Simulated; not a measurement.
NbRu (L1₀ or tetragonal B2, P4/mmm) at seven volumes, plane-wave PAW PBE, shape and atoms relaxed at each. One row is withheld.

| V (Å³/atom) | P (GPa) |
|---|---|
| 14.542 | 27.07 |
| 15.022 | 16.58 |
| 15.501 | 7.63 |
| 15.980 | 0.00 |
| 16.460 | ? |
| 16.939 | -12.04 |
| 17.419 | -16.74 |

Q: Fit the shown pressures and predict the withheld one.

A: P = (3/2)B₀(x^(7/2) − x^(5/2))[1 + (3/4)(B′ − 4)(x − 1)] with x = (V₀/V)^(2/3). Least squares on the six rows gives V₀ = 15.981 Å³/atom, B₀ = 234 GPa, B′ = 4.31. At V = 16.460, x = 0.9805 and P = -6.48 GPa. The run itself gave -6.50 GPa.

The workflow started from a Materials Project entry (that database holds measured and hypothetical structures alike); the Crystallography Open Database files this formula in space group No. 123, but the cells were not matched. Its standing as an ambient phase is unchecked. The PBE relaxation kept the symmetry of its start; of distortions, only those at the zone centre were tested. The run is not spin-polarised.

Potentials: the later of the program's two PAW sets.
